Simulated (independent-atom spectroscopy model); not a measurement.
**X-ray reflectivity of InSb / WS₂ / In / MgO**

Model calculation of the specular X-ray reflectivity by Parratt recursion with Névot-Croce roughness and Henke factors; no beam divergence or background; θ is the grazing angle of incidence, not 2θ. Photon energy 8047.8 eV; layers from the top.

```csv
layer,density (g/cm³),thickness (nm),roughness of its top (nm)
InSb,5.3,7.42,0.3
WS₂,7.03,5.34,0.38
In,6.49,1.95,0.25
MgO,3.58,substrate,0.46
```

| θ (°) | log₁₀ R |
| --- | --- |
| 0.1 | -0.03 |
| 0.15 | -0.05 |
| 0.2 | -0.07 |
| 0.25 | -0.11 |
| 0.3 | -0.25 |
| 0.35 | -0.56 |
| 0.4 | -1.35 |
| 0.45 | -2.97 |
| 0.5 | -1.74 |
| 0.55 | -1.66 |
| 0.6 | -1.88 |
| 0.65 | -2.32 |
| 0.7 | -2.76 |
| 0.75 | -2.69 |
| 0.8 | -2.61 |
| 0.85 | -2.75 |
| 0.9 | -3.17 |
| 0.95 | -3.98 |
| 1 | -3.66 |
| 1.05 | -3.24 |
| 1.1 | -3.14 |
| 1.15 | -3.24 |
| 1.2 | -3.49 |
| 1.25 | -3.78 |
| 1.3 | -3.83 |
| 1.35 | -3.76 |
| 1.4 | -3.81 |
| 1.45 | -4.05 |
| 1.5 | -4.51 |
| 1.55 | -4.70 |
| 1.6 | -4.32 |
| 1.65 | -4.11 |
| 1.7 | -4.11 |
| 1.75 | -4.25 |
| 1.8 | -4.48 |
| 1.85 | -4.60 |
| 1.9 | -4.55 |
| 1.95 | -4.53 |
| 2 | -4.64 |
| 2.05 | -4.95 |

The reflectivity stays below one half from 0.35° on. Away from its ends the grid shows 6 minima deeper than 0.02 in log₁₀ R, and log₁₀ R is -4.9 at 2.05°.
